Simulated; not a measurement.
Input:

Input:
```yaml
crystal:
  lattice:
    - [1.5925252347, 0.9194448729, 7.4403252339]
    - [-1.5925252347, 0.9194448729, 7.4403252339]
    - [0.0, -1.8388897459, 7.4403252339]
  atoms:
    - { symbol: Mo, position: [0.9999891942, 0.9999891942, 0.9999891942] }
    - { symbol: S, position: [0.7366601233, 0.7366601233, 0.7366601233] }
    - { symbol: S, position: [0.5966506824, 0.5966506824, 0.5966506824] }
kpoints:
  mp_grid: { grid: [10, 10, 10] }
  band_path:
    path:
      - [[0.0, 0.0, 0.0], [0.5, 0.5, 0.5], [0.8231526649, 0.1768473351, 0.5]]  # Γ-T-H_2
      - [[0.5, -0.1768473351, 0.1768473351], [0.5, 0.0, 0.0], [0.0, 0.0, 0.0], [0.3384236675, -0.3384236675, 0.0]]  # H_0-L-Γ-S_0
      - [[0.6615763325, 0.0, 0.3384236675], [0.5, 0.0, 0.5], [0.0, 0.0, 0.0]]  # S_2-F-Γ
      - [VBM, CBM]
    npoints: 16
basis: { xc_grid: 2 }
hamiltonian:
  xc: pbe
  pseudopotentials: { kind: paw }
scf:
  n_extra_bands: 8
  convergence: { dr2_threshold: 0.0000000001 }
  occupations: { method: fixed }
checkpoint: { write: static.run }
output:
  forces: true
  stress: true
  eigenvalues: true
  cutoff_correction: 700 eV
  dos:
    e_range: [-15.0, 12.0]
    de: 0.05
    nscf_kmesh: { grid: [15, 15, 15] }
    projected: { site_lists: { cell: [Mo, S] } }
```

Output (shortened):

```
basis.fft_grid_basis auto: the FFT boxes are laid along the combinations [[1, 0, -1], [0, 1, -1], [0, 0, 1]] of the cell's own vectors, 3.185, 3.185 and 7.664 …
Pseudopotential: Mo, paw, valence charge 14
Pseudopotential: S, paw, valence charge 6
Functional definition: PBE
Crystal: 3 atoms, lattice volume = 65.366 Å³
Basis set: ecut = 420 eV, 1291 PW (Γ), FFT grids on a1−a3, a2−a3, a3, exchange–correlation on 48×48×108 points (8 copies of the dense FFT grid, shifted against one another)
Bands: 21, of which v1, the nominal top of the filled ones, is band 13 counted from 1 (12 counted from 0)
Symmetry: 6 space group operations
Space group: R3m (ITA 160), of the structure as read, at distance tolerance 4.0e-5 Å
k-points: 116 of 1000 (time reversal used)
SCF iter   1: F=—  HF=-6762.812850 eV  |F-HF|=—  |Δ(HF+E_count)|=         —  Δρ=4.88e-3  dr2=5.14e-3  ethr=1.77e-3  ⟨swp⟩=5.0  Hψ=10655  notcnv=0  defer=635
preconditioner: auto → none
SCF iter   2: F=—  HF=-6762.819320 eV  |F-HF|=—  |Δ(HF+E_count)|=   6.47e-3  Δρ=3.23e-3  dr2=8.73e-3  ethr=1.98e-5  ⟨swp⟩=2.2  Hψ=4706  notcnv=0  defer=696
SCF iter   3: F=—  HF=-6762.820430 eV  |F-HF|=—  |Δ(HF+E_count)|=   1.11e-3  Δρ=2.63e-3  dr2=8.30e-3  ethr=1.98e-5  ⟨swp⟩=2.1  Hψ=3028  notcnv=0  defer=696
SCF iter   4: F=—  HF=-6762.820003 eV  |F-HF|=—  |Δ(HF+E_count)|=   4.27e-4  Δρ=1.32e-3  dr2=4.44e-4  ethr=1.98e-5  ⟨swp⟩=2.1  Hψ=2522  notcnv=0  defer=696
SCF iter   5: F=—  HF=-6762.820571 eV  |F-HF|=—  |Δ(HF+E_count)|=   5.68e-4  Δρ=1.64e-4  dr2=1.02e-5  ethr=1.71e-6  ⟨swp⟩=2.0  Hψ=3044  notcnv=0  defer=696
SCF iter   6: F=—  HF=-6762.820535 eV  |F-HF|=—  |Δ(HF+E_count)|=   3.56e-5  Δρ=6.64e-5  dr2=1.12e-5  ethr=3.94e-8  ⟨swp⟩=2.2  Hψ=3247  notcnv=0  defer=491
SCF iter   7: F=—  HF=-6762.820534 eV  |F-HF|=—  |Δ(HF+E_count)|=   1.18e-6  Δρ=1.48e-5  dr2=2.04e-7  ethr=3.94e-8  ⟨swp⟩=2.0  Hψ=2243  notcnv=0  defer=468
SCF iter   8: F=—  HF=-6762.820534 eV  |F-HF|=—  |Δ(HF+E_count)|=   1.28e-7  Δρ=4.54e-6  dr2=5.63e-9  ethr=7.85e-10  ⟨swp⟩=2.3  Hψ=3234  notcnv=0  defer=460
SCF iter  10: F=-6762.820534 eV  HF=-6762.820534 eV  |F-HF|=9.82e-11  |Δ(HF+E_count)|=   1.31e-9  Δρ=3.32e-7  dr2=3.72e-11  ethr=1.00e-12  ⟨swp⟩=13.0  Hψ=15251  notcnv=0
SCF 1 converged in 10 iterations: F = -6762.820534 eV  dr2 = 3.72e-11
NSCF: frozen V_eff on 32 k-points
NSCF: frozen V_eff on 32 k-points
NSCF: frozen V_eff on 32 k-points
NSCF: frozen V_eff on 28 k-points
NSCF: frozen V_eff on 24 k-points
NSCF: frozen V_eff on 16 k-points
NSCF: frozen V_eff on 24 k-points
NSCF: frozen V_eff on 24 k-points
NSCF: frozen V_eff on 13 k-points
NSCF: frozen V_eff on 14 k-points
NSCF: frozen V_eff on 14 k-points
NSCF: frozen V_eff on 132 k-points
NSCF: frozen V_eff on 344 k-points
SCF converged after 10 iterations
Free energy (F): -6762.820534 eV
Harris-Foulkes:  -6762.820534 eV  (|F-HF|=9.82e-11)
Internal energy: -6762.820534 eV  (E = F + TS)
E sigma→0 (E₀):  -6762.820534 eV
Estimated correction to a cutoff of 700 eV: -0.001844 eV
Fermi energy:    7.520428 eV
--- Per-component energies (eV) ---
  E_band       = -231.316213
  E_kinetic    = 654.897751
  E_local      = -2940.203786  (includes V_loc(G=0)·N_el)
  E_nonlocal   = 199.064775
  E_hartree    = 1206.276541
  E_xc         = -378.047895
  E_vxc        = -404.360029  (∫ρ·V_xc dr)
  E_paw        = -4401.470593  (= ΣΔE_a)
  E_vpaw       = -153.267992  (= ΣTr[D̂ρ^β])
  E_aug_tail   = 0.000043  (compensation charges beyond the density's cutoff)
  E_ewald      = -1103.337371
  E_smearing   =  0.000000  (= −TS)
  E_closure    = 0.000000  (closes the sum)
  Σ components = -6762.820534   (vs F -6762.820534, Δ=0.00e0)
  [band-id]    e_kinetic+e_local+e_nonlocal+2·e_hartree+e_vxc+e_vpaw+e_augmentation_tail = -231.316155   (vs E_band -231.316213, Δ=5.74e-5)
--- Forces (eV/Å), atoms counted from 1 ---
  atom   1  Mo     0.00000000     0.00000000     0.00001611
  atom   2  S      0.00000000     0.00000000     0.00041292
  atom   3  S      0.00000000     0.00000000    -0.00043095
  max |Σ_I F_I| component: 1.91e-6 eV/Å
--- Stress (GPa, compression-positive) ---
        0.002025       0.000000       0.000000
        0.000000       0.002025       0.000000
        0.000000       0.000000       0.003803
  P = ⅓ Tr σ = 0.0026 GPa (0.026 kbar)
--- Band table (eV; the first three rows and the last of 116) ---
  k-point 0: bands = ["-53.5550", "-27.6896", "-27.4853", "-27.4853", "-6.7672", "-5.4366", "1.6458", "4.7104", "4.7104", "5.8131", "5.8131", "5.8429", "7.1380", "10.0690", "10.0690", "10.3237", "10.3237", "13.1550", "14.2581", "16.2880", "18.0590"]
  k-point 1: bands = ["-53.5515", "-27.6826", "-27.5213", "-27.4935", "-6.6210", "-5.3778", "1.8132", "4.3922", "4.8628", "5.0453", "5.5858", "6.3517", "7.1012", "9.8947", "9.9286", "10.1633", "10.3176", "13.6768", "14.6415", "16.9114", "17.6671"]
  k-point 2: bands = ["-53.5422", "-27.6641", "-27.6147", "-27.5149", "-6.2156", "-5.2153", "2.1898", "3.7426", "4.2147", "5.0936", "5.2730", "6.2927", "6.8219", "9.3869", "9.8272", "10.0651", "10.8315", "14.2593", "15.8534", "16.9341", "17.0348"]
  k-point 115: bands = ["-53.5550", "-27.6896", "-27.4853", "-27.4853", "-6.7487", "-5.4704", "1.8052", "4.7098", "4.7098", "5.2832", "5.8144", "5.8144", "7.5204", "10.0746", "10.0746", "10.3157", "10.3157", "13.5348", "14.3821", "16.3381", "18.0368"]
```

Cost: around 40 core-seconds (rough) on shared cores.

Symmetry was held in the PBE relaxation. The run is not spin-polarised. The volume moved by 23 % from the start of the relaxation. A crystal of weakly bound layers computed without a dispersion correction: the cell and the soft elastic constants depend strongly on that. Spin–orbit coupling is left out wherever it is not named.

Potentials: the later of the program's two PAW sets.

The program is a plane-wave DFT code.
